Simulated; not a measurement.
MgSe:
```
MgSe
1.0
    0.00000     2.72481     2.72481
    2.72481     0.00000     2.72481
    2.72481     2.72481     0.00000
Mg Se
1 1
Direct
  0.50000   0.50000   0.50000
  0.00000   0.00000   0.00000
```

Relaxed with PBEsol. Special points in fractions of this cell's reciprocal vectors: Γ (0.000, 0.000, 0.000); X (0.500, 0.000, 0.500); U (0.625, 0.250, 0.625); K (0.375, 0.375, 0.750); L (0.500, 0.500, 0.500); W (0.500, 0.250, 0.750).

### Question
List the band energies nearest the valence-band maximum at these points for PBEsol (plane waves, PAW).

### Answer
In eV from the valence-band maximum; about four levels below and three above (degenerate sets whole), none deeper than 8.9 eV; points with the same levels are listed once.

```json
[
 {"k": "Γ", "below": "0.00 0.00 0.00", "above": "2.50 7.35 7.35 7.35"},
 {"k": "X", "below": "-4.31 -1.80 -1.80", "above": "1.78 3.85 11.64"},
 {"k": "U", "below": "-3.81 -3.37 -1.45", "above": "3.00 6.21 8.93"},
 {"k": "L", "below": "-4.99 -0.59 -0.59", "above": "3.71 6.06 6.06"},
 {"k": "W", "below": "-3.35 -3.35 -2.57", "above": "4.53 6.93 7.49 7.49"}
]
```

Space group Fm-3m (rock salt). The cell was relaxed with PBEsol under the symmetry of its start. The volume moved by -30 % from the start of the relaxation. Scalar-relativistic: spin–orbit coupling is off unless named, which matters more the heavier the elements.

Potentials: the later of the program's two PAW sets.
